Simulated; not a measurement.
TiPbO$_{3}$ (tetragonal-perovskite type, space group P4mm)

```yaml
crystal:
  lattice:
    - [3.85890, 0.00000, 0.00000]
    - [0.00000, 3.85890, 0.00000]
    - [0.00000, 0.00000, 4.26915]
  atoms:
    - { symbol: Ti, position: [0.50000, 0.50000, 0.46630] }
    - { symbol: Pb, position: [0.00000, 0.00000, 0.00664] }
    - { symbol: O, position: [0.50000, 0.50000, 0.87880] }
    - { symbol: O, position: [0.50000, 0.00000, 0.37713] }
    - { symbol: O, position: [0.00000, 0.50000, 0.37713] }
```

The slice is a (010) plane (indices of the conventional cell) through the point (0.500, 0.500, 0.879) (fractional), spanned by u = [100] and v = [001] in vectors of this cell: u (3.86 Å) and v (4.27 Å, at 90° to u). It covers one period; positions are fractions (u, v).

All values below come from PBEsol (plane waves to 420 eV, PAW, scalar-relativistic). k mesh 9×9×8. Inside the PAW spheres the values are not all-electron values, and peaks at nuclei hang on which shells count as valence. Spin-orbit coupling is left out, though Pb is heavy. The PAW data are the program's earlier set. TiPbO3 is run without spin polarisation. TiPbO3 was relaxed with its symmetry unable to fall.

Three fields on this plane, each scaled to ten steps between its own extremes (0 low, 9 high; the total valence density on a logarithmic scale, the potential cut 8 eV below its top; x marks points blanked near nuclei; v = 0 in the bottom row):

Map A
```
|xxxx64210001246xxx|
|xxx8632100012368xx|
|xx875321101123578x|
|987643222222234678|
|x98643334443334689|
|xxx8545566655458xx|
|xxxx7668xxx8667xxx|
|xxxx878xxxxx878xxx|
|xxxx87xxxxxxx78xxx|
|xxx977xxxxxxx779xx|
|xx9767xxxxxxx7679x|
|8865568xxxxx865568|
|55433568xxx8653345|
|433223456765432233|
|544322344444322344|
|765432222222223456|
|xx864211111112468x|
|xxx7532100012357xx|
|xxxx64210001246xxx|
|xxxx64210001246xxx|
```

Map B
```
|xxxx89999999998xxx|
|xxx2799999999972xx|
|xx036899999998630x|
|000046899999864000|
|x00004789998740000|
|xxx0026788876200xx|
|xxxx0042xxx2400xxx|
|xxxx000xxxxx000xxx|
|xxxx00xxxxxxx00xxx|
|xxx000xxxxxxx000xx|
|xx0002xxxxxxx2000x|
|0000141xxxxx141000|
|00025662xxx2665200|
|334578887778887543|
|667789998889998776|
|777899998889999877|
|xx379998888899973x|
|xxx3899888889983xx|
|xxxx89988888998xxx|
|xxxx79998889997xxx|
```

Map C
```
|xxxx00000000000xxx|
|xxx0000000000000xx|
|xx000000000000000x|
|011110000000001111|
|x46421000000012464|
|xxx8310000000138xx|
|xxxx3100xxx0013xxx|
|xxxx100xxxxx001xxx|
|xxxx10xxxxxxx01xxx|
|xxx720xxxxxxx027xx|
|xx9620xxxxxxx0269x|
|1343100xxxxx001343|
|01110000xxx0000111|
|000000000000000000|
|000000000000000000|
|000000000000000000|
|xx000000000000000x|
|xxx0000000000000xx|
|xxxx00000000000xxx|
|xxxx00000000000xxx|
```

Q: Assign the maps to these fields: density of the lowest conduction band (whole band as if filled, smooth part); valence electron density; electrostatic potential energy of an electron, from the cell's mean.

A: A is the valence electron density; B is the electrostatic potential energy of an electron, from the cell's mean; C is the density of the lowest conduction band (whole band as if filled, smooth part).
